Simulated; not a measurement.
How far is this InGaPb3 from the hull?

Method: DFT PBE, scalar-relativistic, plane waves, PAW. Settings: cutoff 420 eV, Γ-centred meshes spaced at most about 0.3 Å⁻¹, and about 0.25 Å⁻¹ or finer for metals (2π included), Gaussian smearing. No spin polarisation.

The zero of energy is the elements' standard structures at the same level; no fitted shifts are applied.

These are static total energies at zero pressure. These runs have no spin–orbit coupling, which can matter for Pb.

The competitors are the elements and 3 reference phases of this chemical system (from databases or known types: In3Ga, InGa, InGa3), relaxed at the same level; other known phases may be missing.

The candidate was reached from: CsGeI3 type (R3m).

```cif
data_structure
_symmetry_space_group_name_H-M 'P 1'
_symmetry_Int_Tables_number 1
_cell_length_a 5.9444
_cell_length_b 5.9444
_cell_length_c 5.9444
_cell_angle_alpha 108.211
_cell_angle_beta 108.211
_cell_angle_gamma 108.211
_cell_volume 168.82
loop_
_atom_site_label
_atom_site_type_symbol
_atom_site_fract_x
_atom_site_fract_y
_atom_site_fract_z
_atom_site_occupancy
In1 In 0.63033 0.63033 0.63033 1
Ga1 Ga 0.05998 0.05998 0.05998 1
Pb1 Pb 0.43702 0.99768 0.43702 1
Pb2 Pb 0.43702 0.43702 0.99768 1
Pb3 Pb 0.99768 0.43702 0.43702 1
```

Q: Is it stable, and against what?

A: Not stable. Its formation energy is 0.229 eV/atom. The lowest competing mixture at this composition is this:

| phase | space group | source | share of atoms | ΔE_f (eV/atom) |
| --- | --- | --- | --- | --- |
| In | - | element | 0.2000 | -0.0017 |
| Ga | - | element | 0.2000 | -0.0013 |
| Pb | - | element | 0.6000 | -0.0066 |

The lowest database cells of In (-0.0017), Ga (-0.0013) and Pb (-0.0066) lie slightly below the reference, hence the non-zero entries.

The mixture lies at -0.005 eV/atom, and the candidate lies 0.23 eV/atom above it. The candidate matches no cell in the subsets of the Crystallography Open Database and the Materials Project at hand. The margin is far too high for a likely synthesis.
